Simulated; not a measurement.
Relaxed Sn (beta-Sn type, space group I4_1/amd):

```
Sn
1.0
   -2.91656     2.91656     1.57902
    2.91656    -2.91656     1.57902
    2.91656     2.91656    -1.57902
Sn
2
Direct
  0.75000   0.25000   0.50000
  0.00000   0.00000   0.00000
```

Two-dimensional scan of atom 1 (Sn, nearest neighbour Sn at 3.022 Å; its periodic images, the nearest 3.158 Å away along c, move with it): u runs along (1.000, 0.000, 0.000), v along (0.000, 1.000, 0.000) (Cartesian). Cell and other atoms are fixed.

Calculation: PBEsol (plane waves to 420 eV, PAW, scalar-relativistic). k mesh 13×13×13 (Γ-centred), Fermi-Dirac smearing 0.05 eV. With partly filled bands, energies and forces of such displacements shift with the k mesh and the smearing. Fu and Fv are the components of the force on the atom. Sn was relaxed with its symmetry unable to fall. The PAW data are the program's earlier set.

Give the computed Fu (eV/Å) at all points of the grid u = -0.760, -0.380, 0.000, 0.380, 0.760 by v = -0.760, -0.380, 0.000, 0.380, 0.760.

Fu (eV/Å), with u across and v down:

```
v \ u   -0.760  -0.380  0.000  0.380  0.760
------  ------  ------  -----  -----  -----
-0.760    3.15    0.09   0.00  -0.09  -3.15
-0.380    6.62    1.60   0.00  -1.60  -6.62
0.000     7.75    2.01   0.00  -2.01  -7.75
0.380     6.62    1.60   0.00  -1.60  -6.62
0.760     3.15    0.09   0.00  -0.09  -3.15
```

(For displaced atoms, the force is minus the slope of the energy, and its curvature is a force constant, which sets phonon frequencies.)
